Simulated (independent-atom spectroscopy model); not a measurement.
**X-ray reflectivity of BaTiO₃ / GaAs**

Calculated: specular X-ray reflectivity by Parratt recursion with Névot-Croce roughness and Henke factors; no beam divergence or background; θ is the grazing angle of incidence, not 2θ. Photon energy 8047.8 eV; layers from the top.

```
 layer  density (g/cm³)  thickness (nm)  roughness of its top (nm)
BaTiO₃              5.9            14.3                       0.44
  GaAs             5.32       substrate                       0.65
```

| θ (°) | log₁₀ R |
| --- | --- |
| 0.1 | -0.03 |
| 0.15 | -0.05 |
| 0.2 | -0.07 |
| 0.25 | -0.11 |
| 0.3 | -0.21 |
| 0.35 | -0.61 |
| 0.4 | -1.08 |
| 0.45 | -1.57 |
| 0.5 | -1.80 |
| 0.55 | -1.89 |
| 0.6 | -2.05 |
| 0.65 | -2.31 |
| 0.7 | -2.58 |
| 0.75 | -2.71 |
| 0.8 | -2.74 |
| 0.85 | -2.80 |
| 0.9 | -2.95 |
| 0.95 | -3.16 |
| 1 | -3.34 |
| 1.05 | -3.40 |
| 1.1 | -3.41 |
| 1.15 | -3.47 |
| 1.2 | -3.60 |
| 1.25 | -3.78 |
| 1.3 | -3.92 |
| 1.35 | -3.97 |
| 1.4 | -3.98 |
| 1.45 | -4.03 |
| 1.5 | -4.15 |
| 1.55 | -4.30 |
| 1.6 | -4.42 |
| 1.65 | -4.47 |
| 1.7 | -4.49 |
| 1.75 | -4.54 |
| 1.8 | -4.65 |
| 1.85 | -4.78 |
| 1.9 | -4.89 |
| 1.95 | -4.95 |
| 2 | -4.98 |
| 2.05 | -5.03 |

The reflectivity stays below one half from 0.35° on. Away from its ends the grid shows no minima deeper than 0.02 in log₁₀ R, and log₁₀ R is -5.0 at 2.05°.
